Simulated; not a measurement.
Problem. MgRh (CsCl type, Pm-3m) is relaxed with r²SCAN (plane waves, PAW). What lattice parameters of the conventional cell result?

Solution. a = 3.091 Å.

The workflow started from a Materials Project entry (that database holds measured and hypothetical structures alike); the Crystallography Open Database files this formula in space group No. 221, but the cells were not matched. Its standing as an ambient phase is unchecked. The r²SCAN relaxation kept the symmetry of its start; whether a distortion lowers the energy is not shown. The run is not spin-polarised.

Potentials: the later of the program's two PAW sets.
